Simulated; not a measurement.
Data:

GeAsAu:
```cif
data_As4Au4Ge4
_chemical_formula_sum 'Ge4 As4 Au4'
_space_group_name_H-M_alt 'C2'
_space_group_IT_number 5
_space_group_name_Hall 'C 2y'
_cell_length_a 7.51480
_cell_length_b 6.26464
_cell_length_c 6.33908
_cell_angle_alpha 90.000
_cell_angle_beta 118.859
_cell_angle_gamma 90.000
loop_
_space_group_symop_operation_xyz
  'x, y, z'
  '-x, y, -z'
  'x+1/2, y+1/2, z'
  '-x+1/2, y+1/2, -z'
loop_
_atom_site_label
_atom_site_type_symbol
_atom_site_symmetry_multiplicity
_atom_site_Wyckoff_symbol
_atom_site_fract_x
_atom_site_fract_y
_atom_site_fract_z
_atom_site_occupancy
Ge1 Ge 4 c 0.18568 0.62111 0.07886 1
As1 As 4 c 0.18527 0.37716 0.58500 1
Au1 Au 4 c 0.24874 0.25174 0.24690 1
```
(The calculation used a cell of 6 atoms; values per cell refer to that cell.)

This is the r²SCAN-relaxed structure.

Question: All from r²SCAN (plane waves, PAW), unless another level is named. Give the Bader charges.

Answer: Ge +0.41, As -0.05, Au -0.36 e.

The first step of the workflow began from a Materials Project structure, measured or hypothetical; the Crystallography Open Database copy checked does not list it. With Ge and As taken as one species the cell has the higher symmetry C2/c, so it may be an ordered model of a mixed-site phase. Whether it is the stable phase at ambient conditions was not checked. Symmetry was held in the r²SCAN relaxation; its stability against distortions is not shown here. Scalar-relativistic: spin–orbit coupling is off unless named, which matters more the heavier the elements.

Potentials: the later of the program's two PAW sets.
